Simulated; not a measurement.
Cu$_{3}$Ge:
Space group Pmmn, origin choice 1 (No. 59); a = 4.157 Å, b = 5.218 Å, c = 4.505 Å, α = β = γ = 90.00°

```tsv
atom	site	symmetry	x	y	z
Cu	2b	mm2	0.0000	0.5000	0.1661
Cu	4e	m..	0.0000	0.2515	0.6633
Ge	2a	mm2	0.0000	0.0000	0.1727
```

Relaxed with PBEsol.

Which orbitals make up the states near the Fermi level at the PBEsol level (PAW)?

Within 0.5 eV of the Fermi level: Ge 4p 41 %, Cu 3d 29 %, Cu 4s 12 %, Ge 4s 6 %, outside the projected shells 11 %. Projections are on Löwdin-orthogonalised atomic valence shells; empty p or d shells of many metals are not among them.

Tabulate the density of states.

States/eV per cell of 8 atoms, in 0.25 eV bins, energy from the Fermi level.

| E (eV) | total | Cu 3d | Ge 4p | Cu 4s |
|---|---|---|---|---|
| -7.85 | 0.16 | 0.01 | 0.06 | 0.07 |
| -7.60 | 0.70 | 0.07 | 0.29 | 0.28 |
| -7.35 | 1.60 | 0.23 | 0.65 | 0.59 |
| -7.10 | 2.97 | 0.55 | 1.16 | 0.97 |
| -6.85 | 3.57 | 0.83 | 1.38 | 1.02 |
| -6.60 | 2.62 | 0.79 | 0.93 | 0.61 |
| -6.35 | 2.01 | 0.70 | 0.68 | 0.42 |
| -6.10 | 2.55 | 0.96 | 0.87 | 0.52 |
| -5.85 | 2.55 | 1.07 | 0.86 | 0.48 |
| -5.60 | 3.26 | 1.60 | 1.01 | 0.52 |
| -5.35 | 4.46 | 2.57 | 1.16 | 0.61 |
| -5.10 | 6.80 | 4.48 | 1.47 | 0.73 |
| -4.85 | 12.83 | 9.89 | 2.00 | 0.77 |
| -4.60 | 7.94 | 6.81 | 0.71 | 0.31 |
| -4.35 | 16.30 | 14.71 | 0.89 | 0.47 |
| -4.10 | 24.78 | 23.19 | 0.69 | 0.45 |
| -3.85 | 12.97 | 12.12 | 0.50 | 0.13 |
| -3.60 | 22.83 | 21.76 | 0.65 | 0.13 |
| -3.35 | 21.40 | 20.30 | 0.65 | 0.19 |
| -3.10 | 20.99 | 20.28 | 0.33 | 0.17 |
| -2.85 | 26.57 | 25.80 | 0.34 | 0.15 |
| -2.60 | 22.71 | 21.95 | 0.28 | 0.21 |
| -2.35 | 23.14 | 22.06 | 0.50 | 0.32 |
| -2.10 | 7.66 | 6.52 | 0.57 | 0.31 |
| -1.85 | 4.60 | 3.26 | 0.72 | 0.30 |
| -1.60 | 4.25 | 2.67 | 0.89 | 0.32 |
| -1.35 | 3.86 | 2.13 | 0.95 | 0.33 |
| -1.10 | 3.29 | 1.58 | 0.94 | 0.33 |
| -0.85 | 3.18 | 1.33 | 1.00 | 0.37 |
| -0.60 | 2.98 | 1.10 | 1.01 | 0.38 |
| -0.35 | 2.44 | 0.80 | 0.91 | 0.30 |
| -0.10 | 2.18 | 0.64 | 0.89 | 0.26 |
| 0.15 | 2.08 | 0.56 | 0.89 | 0.25 |
| 0.40 | 1.88 | 0.45 | 0.84 | 0.23 |
| 0.65 | 1.65 | 0.36 | 0.76 | 0.20 |
| 0.90 | 1.39 | 0.27 | 0.58 | 0.24 |
| 1.15 | 1.43 | 0.24 | 0.48 | 0.34 |
| 1.40 | 1.85 | 0.28 | 0.48 | 0.59 |
| 1.65 | 2.35 | 0.31 | 0.47 | 0.91 |
| 1.90 | 2.68 | 0.30 | 0.51 | 1.04 |
| 2.15 | 2.74 | 0.27 | 0.61 | 0.97 |
| 2.40 | 2.21 | 0.20 | 0.49 | 0.78 |
| 2.65 | 2.10 | 0.17 | 0.44 | 0.79 |
| 2.90 | 2.12 | 0.17 | 0.46 | 0.80 |
| 3.15 | 2.49 | 0.18 | 0.50 | 0.99 |
| 3.40 | 2.90 | 0.19 | 0.59 | 1.16 |
| 3.65 | 2.78 | 0.16 | 0.60 | 1.05 |
| 3.90 | 2.90 | 0.16 | 0.63 | 1.13 |
| 4.15 | 3.08 | 0.14 | 0.65 | 1.14 |
| 4.40 | 3.00 | 0.13 | 0.62 | 1.09 |
| 4.65 | 3.00 | 0.11 | 0.56 | 1.00 |

The first step of the workflow began from a Materials Project structure, measured or hypothetical; the Crystallography Open Database copy checked does not list it. Its standing as an ambient phase is unchecked. The PBEsol relaxation kept the symmetry of its start; its stability against distortions is not shown here. No spin polarisation was allowed. Scalar-relativistic: spin–orbit coupling is off unless named, which matters more the heavier the elements.

Potentials: the earlier of the program's two PAW sets. The files were generated under PBE; for other functionals the program regenerates the frozen cores, and for LDA and PBEsol the local potential too.
